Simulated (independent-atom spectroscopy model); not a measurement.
**X-ray reflectivity of Sc / GaAs**

Simulated: specular X-ray reflectivity by Parratt recursion with Névot-Croce roughness and Henke factors; no beam divergence or background; θ is the grazing angle of incidence, not 2θ. Photon energy 8047.8 eV; layers from the top.

```
layer  density (g/cm³)  thickness (nm)  roughness of its top (nm)
   Sc             2.74            11.2                       0.12
 GaAs             5.32       substrate                       0.13
```

(θ (°), log₁₀ R): (0.100, -0.03), (0.150, -0.05), (0.200, -0.08), (0.250, -0.15), (0.300, -0.46), (0.350, -1.47), (0.400, -1.46), (0.450, -1.64), (0.500, -1.96), (0.550, -2.46), (0.600, -3.38), (0.650, -3.79), (0.700, -3.04), (0.750, -2.82), (0.800, -2.82), (0.850, -2.96), (0.900, -3.25), (0.950, -3.80), (1.000, -4.88), (1.050, -4.17), (1.100, -3.71), (1.150, -3.55), (1.200, -3.56), (1.250, -3.71), (1.300, -4.03), (1.350, -4.65), (1.400, -5.43), (1.450, -4.56), (1.500, -4.19), (1.550, -4.06), (1.600, -4.09), (1.650, -4.25), (1.700, -4.60), (1.750, -5.30), (1.800, -5.67), (1.850, -4.90), (1.900, -4.58), (1.950, -4.47), (2.000, -4.51), (2.050, -4.69)

The reflectivity stays below one half from 0.3° on. Away from its ends the grid shows 4 minima deeper than 0.02 in log₁₀ R, and log₁₀ R is -4.7 at 2.05°.
